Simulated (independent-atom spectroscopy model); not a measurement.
## X-ray reflectivity of WSe₂ / GaN

Simulated: specular X-ray reflectivity by Parratt recursion with Névot-Croce roughness and Henke factors; no beam divergence or background; θ is the grazing angle of incidence, not 2θ. Photon energy 8047.8 eV; layers from the top.

```tsv
layer	density (g/cm³)	thickness (nm)	roughness of its top (nm)
WSe₂	9.18	2.2	0.73
GaN	6.15	substrate	0.13
```

(θ (°), log₁₀ R): (0.100, -0.01), (0.150, -0.02), (0.200, -0.03), (0.250, -0.04), (0.300, -0.07), (0.350, -0.49), (0.400, -0.99), (0.450, -1.29), (0.500, -1.52), (0.550, -1.71), (0.600, -1.87), (0.650, -2.02), (0.700, -2.16), (0.750, -2.29), (0.800, -2.41), (0.850, -2.53), (0.900, -2.65), (0.950, -2.77), (1.000, -2.89), (1.050, -3.01), (1.100, -3.13), (1.150, -3.25), (1.200, -3.37), (1.250, -3.50), (1.300, -3.63), (1.350, -3.76), (1.400, -3.90), (1.450, -4.04), (1.500, -4.19), (1.550, -4.35), (1.600, -4.52), (1.650, -4.69), (1.700, -4.87), (1.750, -5.06), (1.800, -5.25), (1.850, -5.44), (1.900, -5.60), (1.950, -5.72), (2.000, -5.78), (2.050, -5.79), (2.100, -5.77), (2.150, -5.74), (2.200, -5.71), (2.250, -5.69), (2.300, -5.67), (2.350, -5.67), (2.400, -5.67), (2.450, -5.68), (2.500, -5.69), (2.550, -5.71), (2.600, -5.73), (2.650, -5.76), (2.700, -5.79), (2.750, -5.82), (2.800, -5.85), (2.850, -5.89), (2.900, -5.93), (2.950, -5.96), (3.000, -6.00), (3.050, -6.04)

The reflectivity stays below one half from 0.35° on. Away from its ends the grid shows 1 minimum deeper than 0.02 in log₁₀ R, and log₁₀ R is -6.0 at 3.05°.
